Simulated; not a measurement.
From formation energies to a reaction energy: Ga2SnAs2

The calculation used DFT PBE, scalar-relativistic, plane waves, PAW. Settings: cutoff 420 eV, Γ-centred meshes spaced at most about 0.3 Å⁻¹, and about 0.25 Å⁻¹ or finer for metals (2π included), Gaussian smearing. No spin polarisation.

Formation energies are uncorrected and refer to the elements' standard structures at the same level. The references include grey tin.

These are static total energies at zero pressure. The reference form of As is held partly by dispersion forces, which this level lacks.

A trial structure of Ga2SnAs2 (reached from: YbGe2Pd2 type (I4/mmm); relaxed: space group I4/mmm (No. 139), a = 4.988 Å, c = 8.822 Å) has a formation energy of 0.070 eV/atom. At its composition the lowest mixture among the elements and 8 reference phases computed alike (others may be missing) consists of these:

```csv
phase,source,ΔE_f (eV/atom)
Sn (solid),element,0.000
GaAs (F-43m),COD,-0.352
```

Question: Write the balanced decomposition and find its energy per atom, per formula unit and per mole of formula units.

Answer: Balancing Ga, Sn and As gives Ga2SnAs2 → Sn + 2 GaAs. The left side holds 5 atoms, and the products take 1/5 (Sn) and 4/5 (GaAs) of them. The mixture therefore lies at 1/5 × (0.000) + 4/5 × (-0.352) = -0.282 eV/atom. The reaction energy is -0.282 − (0.070) = -0.352 eV/atom. Times 5 atoms that is -1.760 eV per Ga2SnAs2, and times 96.485 it is -170 kJ per mole of Ga2SnAs2. Decomposition is downhill, so the trial structure is unstable against this mixture.
